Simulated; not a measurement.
A model phase of BN is hexagonal.

Simulated powder pattern, Cu Kα, λ = 1.54184 Å (kinematic, ideal powder, no thermal factors, no anomalous dispersion; the 18 strongest lines at most, above 1 %, up to 2θ = 90°):

```json
[
 {"2θ (°)": "40.12", "I/Imax (%)": "33"},
 {"2θ (°)": "43.17", "I/Imax (%)": "13"},
 {"2θ (°)": "47.01", "I/Imax (%)": "3.4"},
 {"2θ (°)": "51.44", "I/Imax (%)": "100"},
 {"2θ (°)": "72.90", "I/Imax (%)": "3.4"},
 {"2θ (°)": "78.51", "I/Imax (%)": "22"},
 {"2θ (°)": "81.22", "I/Imax (%)": "20"},
 {"2θ (°)": "86.63", "I/Imax (%)": "19"}
]
```

Problem. Assign Miller indices and find the cell.

Solution. Centring P, a = 2.5952 Å, b = 2.5952 Å, c = 5.7989 Å, α = 90.00°, β = 90.00°, γ = 120.00°. Lines: 40.12° (1 0 -1 0), 43.17° (1 0 -1 1), 47.01° (0003), 51.44° (1 0 -1 2), 72.90° (1 1 -2 0), 78.51° (1 0 -1 4), 81.22° (1 1 -2 2), 86.63° (2 0 -2 0). The structure behind the pattern has space group P6₂22 (No. 180); the lines alone need not fix it.

Relaxed structure: PBE+D3(BJ), not spin-polarised. These elements were put into this structure type; it need not be a real phase. Analysis: spglib and pymatgen, 0.01 Å.
